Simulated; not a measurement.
TaSi2:
```
TaSi2
1.0
    4.76193     0.00000     0.00000
   -2.38097     4.12396     0.00000
    0.00000     0.00000     6.55307
Ta Si
3 6
Direct
  0.50000   0.00000   0.00000
  0.50000   0.50000   0.33333
  0.00000   0.50000   0.66667
  0.15910   0.31820   0.00000
  0.84090   0.15910   0.33333
  0.68180   0.84090   0.66667
  0.84090   0.68180   0.00000
  0.15910   0.84090   0.33333
  0.31820   0.15910   0.66667
```

Relaxed with PBEsol.

Decompose the optical modes at the zone centre into irreducible representations, and say which are infrared and Raman allowed.

Point group 622: Γ_opt = A1 + 2A2 + 3B1 + 2B2 + 4E1 + 4E2. Infrared: A2, E1. Raman: A1, E1, E2.

Assign frequencies (DFPT, PBEsol in a plane-wave PAW code).

B2 107, E1 149, E2 154, B1 167, E1 229, A2 234, B2 251, E1 265, B1 301, E2 301, E2 347, E1 364, A1 366, A2 376, B1 377, E2 411 cm⁻¹.

Subscripts of B labels follow the axes of the standard setting.

Space group P6_222. The PBEsol relaxation kept the symmetry of its start; of distortions, only those at the zone centre were tested. The run is not spin-polarised. As this level gives no gap, phonon frequencies hold no LO–TO term and depend on the k-mesh and smearing (Fermi–Dirac, 0.1 eV here). Scalar-relativistic: spin–orbit coupling is off unless named, which matters more the heavier the elements.

Potentials: the later of the program's two PAW sets.
